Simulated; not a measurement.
Input deck for the program, then the block of the output on the nuclei.

The cell is an entry of the Crystallography Open Database (COD), relaxed with PBE at fixed cell and then changed (z compressed by 2 %, ions relaxed).

```yaml
crystal:
  lattice:
    - [4.4219981227, 0.0, 0.0]
    - [-2.2109990613, 3.8295627097, 0.0]
    - [0.0, 0.0, 23.569]
  atoms:
    - { symbol: Bi, position: [0.0, 0.0, 0.1247650301] }
    - { symbol: Bi, position: [0.0, 0.0, 0.8752349699] }
    - { symbol: Bi, position: [0.3333333333, 0.6666666667, 0.2916185139] }
    - { symbol: Bi, position: [0.6666666667, 0.3333333333, 0.7083814861] }
    - { symbol: Bi, position: [0.6666666667, 0.3333333333, 0.4649501255] }
    - { symbol: Bi, position: [0.3333333333, 0.6666666667, 0.5350498745] }
    - { symbol: Te, position: [0.3333333333, 0.6666666667, 0.0535933258] }
    - { symbol: Te, position: [0.6666666667, 0.3333333333, 0.9464066742] }
    - { symbol: Te, position: [0.6666666667, 0.3333333333, 0.2087189294] }
    - { symbol: Te, position: [0.3333333333, 0.6666666667, 0.7912810706] }
    - { symbol: Te, position: [0.0, 0.0, 0.3636049667] }
    - { symbol: Te, position: [0.0, 0.0, 0.6363950333] }
kpoints:
  mp_grid: { grid: [11, 11, 2] }
scf:
  occupations: { method: fermi_dirac, width: 0.05 }
hamiltonian:
  xc: pbe
  pseudopotentials: { kind: paw }
output:
  forces: true
  stress: true
  populations: true
  efg: { quadrupole_moments_barn: { Bi: -0.516 }, contact_densities: true }
  write_density: true
  write_potential: true
  elf: true
  volumetric_format: npy
relax:
  f_tol: 0.02
  max_steps: 60
```

```sh
dft run input.yaml --threads 4 --pin off --max-ram 8192MiB --backend cpu --events-out ev --progress --plain --runs-dir out
```

The run relaxes the ions first, and the block belongs to the relaxed positions.

Of the output, the block on the nuclei alone is shown; the set-up, the SCF iterations, energies, forces and stress are cut. One atom of each set with nearly equal values is shown.

```
--- PAW observables at the nuclei: V_zz in 10²¹ V/m², potentials from the cell's mean, atoms counted from 1 ---
  atom   1  Bi V_zz =    +0.301713   η = 0.0000   by run symmetry: allowed   C_q = -3.7644 MHz
            electrostatic potential = -17829.587820 V   contact ρ = 17906595.577981 e/Å³
  atom   3  Bi V_zz =    +2.037345   η = 0.0000   by run symmetry: allowed   C_q = -25.4196 MHz
            electrostatic potential = -17829.610002 V   contact ρ = 17906594.233310 e/Å³
  atom   5  Bi V_zz =    +6.117284   η = 0.0000   by run symmetry: allowed   C_q = -76.3243 MHz
            electrostatic potential = -17830.537364 V   contact ρ = 17906357.007833 e/Å³
  atom   7  Te V_zz =    -1.305456   η = 0.0000   by run symmetry: allowed
            electrostatic potential = -8649.519505 V   contact ρ = 1468761.345627 e/Å³
  atom   9  Te V_zz =    +6.951567   η = 0.0000   by run symmetry: allowed
            electrostatic potential = -8649.688687 V   contact ρ = 1468744.111148 e/Å³
  atom  11  Te V_zz =    -0.179680   η = 0.0000   by run symmetry: allowed
            electrostatic potential = -8649.501662 V   contact ρ = 1468759.152674 e/Å³
```

The relaxation (3 steps) took 78 s of wall time (4.5 min of CPU time) and 2.1 GiB at its peak, on 4 threads of Intel Xeon Platinum 8259CL CPU @ 2.50GHz (Skylake/Cascade Lake) (x86_64; 16 cores open to the job, memory cap 8.0 GiB, no GPU), a shared host with a load of 0.6 a core.

Spin–orbit coupling is left out, which by the program's warning shifts gradients at and beside heavy atoms such as Bi by some per cent, and by up to a factor of two. With a gap of 0.18 eV under a smearing of 0.05 eV the band edges are partly filled, so small gradients can hang on the smearing and the k-mesh.
